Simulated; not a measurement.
Computed properties of Al2Au

Al2Au:
```
CELL_PARAMETERS angstrom
      0.00000     3.00102     3.00102
      3.00102     0.00000     3.00102
      3.00102     3.00102     0.00000
ATOMIC_POSITIONS crystal
  Al 0.25000 0.25000 0.25000
  Al 0.75000 0.75000 0.75000
  Au 0.00000 0.00000 0.00000
```

Space group Fm-3m (No. 225), fluorite or antifluorite type; conventional cell a = b = c = 6.0020 Å, α = β = γ = 90.00°.

Method: plane-wave PAW PBEsol. Structure relaxed to zero pressure with the same functional. Other levels are named where they apply.

Cell and energy:

```
Quantity                                                      Result
-----------------------------------------------------  -------------
Volume per atom                                             18.02 Å³
Density                                                   7.71 g/cm³
Formation energy from the elements (no fitted shifts)  -0.45 eV/atom
```

Electronic structure:

```
Property                                                                    Result
------------------------------------  --------------------------------------------
Electronic character                                             metallic (no gap)
Density of states at the Fermi level  0.31 states/eV per atom (mean over ±0.08 eV)
Gap with spin–orbit coupling                                       none (metallic)
```

Mechanics:

```
Property                                                                      Result
--------------------------------------------  --------------------------------------
Bulk modulus (Birch–Murnaghan fit)                                           115 GPa
Pressure derivative B′                                                           4.7
Elastic constants (relaxed ions, GPa)              C11 = 153, C12 = 96.1, C44 = 52.1
Mechanical stability                          stable (all eigenvalues of C positive)
Hill bulk and shear moduli                                          115 and 41.0 GPa
Young's modulus                                                              110 GPa
Poisson's ratio                                                                 0.34
Debye temperature from the elastic constants                                   294 K
```

Phonons:

```
Quantity                                        Value
-----------------------------  ----------------------
Highest zone-centre frequency               263 cm^-1
Zone-centre stability          no imaginary mode at Γ
```

The cell was relaxed with PBEsol under the symmetry of its start. As this level gives no gap, shear constants depend on the k-mesh and smearing (Fermi–Dirac, 0.1 eV here). As this level gives no gap, phonon frequencies hold no LO–TO term and depend on the k-mesh and smearing (Fermi–Dirac, 0.1 eV here). The references are the lowest solids computed at this level, not always the standard phases. Spin–orbit coupling is left out wherever it is not named.

Potentials: the earlier of the program's two PAW sets. The files were generated under PBE; for other functionals the program regenerates the frozen cores, and for LDA and PBEsol the local potential too.
